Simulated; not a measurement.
ScC:
```yaml
crystal:
  lattice:
    - [0.00000, 2.29561, 2.29561]
    - [2.29561, 0.00000, 2.29561]
    - [2.29561, 2.29561, 0.00000]
  atoms:
    - { symbol: Sc, position: [0.00000, 0.00000, 0.00000] }
    - { symbol: C, position: [0.50000, 0.50000, 0.50000] }
```

Relaxed with LDA.

### Question
Decompose the optical modes at the zone centre into irreducible representations, and say which are infrared and Raman allowed.

### Answer
Point group m-3m: Γ_opt = T1u. Infrared: T1u. Raman: none.

### Question
Assign frequencies (DFPT, plane-wave PAW LDA).

### Answer
T1u 447 cm⁻¹.

Space group Fm-3m (rock salt). The first step of the workflow began from a Materials Project structure, measured or hypothetical; the Crystallography Open Database copy checked does not list it. Its standing as an ambient phase is unchecked. The LDA relaxation kept the symmetry of its start; of distortions, only those at the zone centre were tested. The run is not spin-polarised. As this level gives no gap, phonon frequencies hold no LO–TO term and depend on the k-mesh and smearing (Fermi–Dirac, 0.1 eV here).

Potentials: the later of the program's two PAW sets.
